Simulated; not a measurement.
In DFT-PBEsol with PAW potentials, AlIr in the rock salt structure (Fm-3m) relaxes to a = 5.000 Å. Al has 6 nearest neighbours from 2.50 Å (octahedral). Its formation energy from the elements is 41 meV/atom, with no fitted shifts.

Electronic character: metallic (no gap).

The bulk modulus is 167 GPa. The relaxed-ion elastic constants in GPa are C11 = 344, C12 = 78.5, C44 = -87.8. The highest mode at Γ lies at 278 cm^-1.

The start of the workflow was typed in or built on a structure type; neither database checked (COD, Materials Project) lists it. Its standing as an ambient phase is unchecked. Symmetry was held in the PBEsol relaxation. At this level the phase is mechanically unstable. The run is not spin-polarised. As this level gives no gap, shear constants depend on the k-mesh and smearing (Fermi–Dirac, 0.1 eV here). As this level gives no gap, phonon frequencies hold no LO–TO term and depend on the k-mesh and smearing (Fermi–Dirac, 0.1 eV here). The references are the lowest solids computed at this level, not always the standard phases. Spin–orbit coupling is left out wherever it is not named.

Potentials: the later of the program's two PAW sets.
